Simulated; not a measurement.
Ta (bcc (W type)), relaxed and computed with several functionals (plane waves, PAW).

```
functional  a (Å)  B₀ by P(V) fit (GPa)
----------  -----  --------------------
PBEsol          ?                     ?
PBE         3.319                   196
r²SCAN      3.305                   202
LDA         3.253                   219
```

Fill in the missing entries.


- PBEsol, a (Å): 3.281
- PBEsol, B₀ by P(V) fit (GPa): 210

All cells were relaxed under the symmetry of their starts (and spin orders); stability against distortions was not tested throughout. Rows with no word on spin ran without spin polarisation. Spin–orbit coupling is left out wherever it is not named.

Potentials: the earlier of the program's two PAW sets. The files were generated under PBE; for other functionals the program regenerates the frozen cores, and for LDA and PBEsol the local potential too.

The program is a plane-wave DFT code.
